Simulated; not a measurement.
**How far is this MoAuS₃ from the hull?**

Theory: DFT PBE, scalar-relativistic, plane waves, PAW. Settings: cutoff 420 eV, Γ-centred meshes spaced at most about 0.3 Å⁻¹, and about 0.25 Å⁻¹ or finer for metals (2π included), Gaussian smearing. Spin is collinear in cells that carry moments; the others ran without spin or lost their moments.

The zero of energy is the elements' standard structures at the same level; no fitted shifts are applied.

These are static total energies at zero pressure. No dispersion correction is applied, so the spacing and binding between layers, chains or molecules are poorly described (MoS2 P6_3/mmc). Spin–orbit coupling, which can matter for Au, is left out. The reference form of S is held partly by dispersion forces, which this level lacks. Another magnetic order may lie lower.

The competitors are the elements and 6 reference phases of this chemical system (from databases or known types: Au2S, AuS, Mo2S3, Mo3S4, MoS, MoS2), relaxed at the same level; some compounds that the Crystallography Open Database lists (Mo15S19) aren't among them, so the margin is a lower bound.

The candidate was reached from: Ca3SbP type (Pm-3m).

```
Mo Au S
1.0
     4.78403    0.00000    0.00000
     0.00000    4.78403    0.00000
     0.00000    0.00000    4.78403
Mo Au S
1 1 3
Direct
  0.00000 0.00000 0.00000
  0.50000 0.50000 0.50000
  0.00000 0.50000 0.50000
  0.50000 0.00000 0.50000
  0.50000 0.50000 0.00000
```

The lowest competing mixture at this composition:

```
phase         space group             source  share of atoms  ΔE_f (eV/atom)
    S                   -            element          0.1000         -0.0011
 Au2S     Pn-3m (No. 224)  Materials Project          0.3000          -0.095
 MoS2  P6_3/mmc (No. 194)  Materials Project          0.6000          -0.893
```

The lowest database cell of S (-0.0011) lies slightly below the reference, hence the non-zero entry.

Question: What are the hull's energy here, the candidate's formation energy and its margin?

Answer: The hull lies at -0.564 eV/atom, the weighted sum of the last column. The candidate has 1.116 eV/atom, which is at least 1.68 eV/atom above it. The candidate matches no cell in the subsets of the Crystallography Open Database and the Materials Project at hand. The margin is far too high for a likely synthesis. It has the cubic perovskite type. It carries parallel moments up to 3.5 μB, with smaller opposite ones on S.
